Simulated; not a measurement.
Start of a relaxation of AlAs5:

```xyz
6
Lattice="0.0000 4.0279 4.0279 4.0279 0.0000 4.0279 4.0279 4.0279 0.0000" Properties=species:S:1:pos:R:3 pbc="T T T"
Al    0.0000    0.0000    0.0000
As    5.0349    5.0349    3.0209
As    5.0349    3.0209    5.0349
As    3.0209    5.0349    5.0349
As    3.0209    3.0209    3.0209
As    6.0419    6.0419    6.0419
```

Theory: DFT PBE, scalar-relativistic, plane waves, PAW. Cutoff 420 eV, Gaussian smearing, Γ-centred meshes. Cell and atoms relax first on a coarse mesh and then on a finer one. In between, the cell is made exact in the group found at 0.06 Å. In metals the finer mesh still leaves noise of several meV/atom or more. The steps can't lower the symmetry of their start. No spin polarisation.

A guess keeps its type if space group and coordination stay and the shape of the cell changes little (axis ratios within about 15 %, angles within 6°); the volume may change.

**Question.** Does this structure survive the relaxation?

**Answer.** It keeps its type. The symmetry stays F-43m (No. 216). The volume per atom shrinks by 6.8 %, from 21.8 to 20.3 Å³. The shortest distance goes from 2.85 Å (As–As) to 2.77 Å (As–As). Counting neighbours within 15 % of an atom's shortest distance, the start has Al 16, As 6/16 and the end Al 16, As 6/16.

The last run used an 8×8×8 mesh for its 6-atom cell and Gaussian smearing of 0.10 eV. Symmetry constrained the relaxation, so the result can be a saddle point. Another cell of AlAs5 relaxed alike, in I4/mmm, lies 281 meV/atom lower, so this cell isn't the stable form at this level.

In counts of neighbours, a slash parts the counts of unlike sites.

Wall-clock times with 6 atoms in the input, where recorded: PBE single point, 1.7 s; PBE cell relaxation (3 runs), 7.2 to 69 s each. They ran on one thread of Intel Xeon 6975P-C (Granite Rapids). Launch command: `dft run input.yaml --threads 1 --pin off --max-ram 2560MiB --backend cpu --events-out ev --progress --plain --runs-dir out`. This isn't a like-for-like benchmark. The hosts were shared with other jobs. The program was a development build.
